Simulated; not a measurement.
GeSe:
```
GeSe
1.0
   11.01484     0.00000     0.00000
    0.00000     3.79019     0.00000
    0.00000     0.00000     4.58926
Ge Se
4 4
Cartesian
  1.38175   0.94755   0.54031
  9.63309   2.84264   4.04895
  4.12567   2.84264   2.83494
  6.88917   0.94755   1.75432
  9.37568   0.94755   2.35214
  1.63916   2.84264   2.23712
  7.14658   2.84264   0.05751
  3.86826   0.94755   4.53175
```

Relaxed with r²SCAN+D4.

Map the electron localisation function on the plane through (0.125, 0.250, 0.118) spanned by u = [1, 0, 0] and v = [0, 0, 1] in lattice vectors, from DFT-r²SCAN+D4 with PAW potentials.

x is the fraction of u, y of v (the angle between them is 90°; rows are the nearest grid lines); atoms in the plane: Ge at (0.00, 0.00), Ge at (0.50, 0.26), Se at (0.73, 0.39), Se at (0.23, 0.87).
```
y \ x   0.000  0.100  0.175  0.275  0.375  0.450  0.550  0.625  0.725  0.825  0.900   1.00
------  -----  -----  -----  -----  -----  -----  -----  -----  -----  -----  -----  -----
1.00     1.08  0.499  0.784  0.860  0.096  0.203  0.213  0.054  0.086  0.050  0.707   1.08
0.913   0.261  0.613  0.654  0.716  0.190  0.065  0.103  0.030  0.026  0.047  0.786  0.261
0.826   0.604  0.585  0.613  0.635  0.196  0.031  0.049  0.023  0.065  0.037  0.781  0.604
0.783   0.655  0.502  0.677  0.686  0.150  0.024  0.035  0.028  0.141  0.037  0.660  0.655
0.696   0.509  0.266  0.719  0.702  0.052  0.027  0.025  0.103  0.507  0.080  0.146  0.509
0.609   0.059  0.072  0.586  0.502  0.029  0.241  0.088  0.386  0.721  0.324  0.023  0.059
0.522   0.030  0.025  0.214  0.156  0.102  0.783  0.396  0.626  0.579  0.634  0.023  0.030
0.478   0.038  0.024  0.089  0.078  0.243  0.784  0.473  0.695  0.277  0.717  0.029  0.038
0.391   0.078  0.038  0.023  0.032  0.580  0.674  0.451  0.773  0.062  0.806  0.038  0.078
0.304   0.190  0.068  0.026  0.033  0.650  0.455  0.281  0.758  0.428  0.827  0.046  0.190
0.217   0.314  0.124  0.175  0.211  0.466  0.418  0.258  0.593  0.819  0.702  0.120  0.314
0.174   0.348  0.177  0.409  0.525  0.295  0.460  0.299  0.441  0.819  0.487  0.255  0.348
0.0870  0.192  0.332  0.737  0.843  0.085  0.397  0.282  0.151  0.605  0.098  0.568  0.192
0.000    1.08  0.499  0.784  0.860  0.096  0.203  0.213  0.054  0.086  0.050  0.707   1.08
```

The density is the valence pseudo-density with augmentation charge, so density and ELF within about 1 Å of a nucleus are not all-electron values.

Space group Pnma. The r²SCAN+D4 relaxation kept the symmetry of its start.

Potentials: the earlier of the program's two PAW sets. The files were generated under PBE; for other functionals the program regenerates the frozen cores, and for LDA and PBEsol the local potential too.
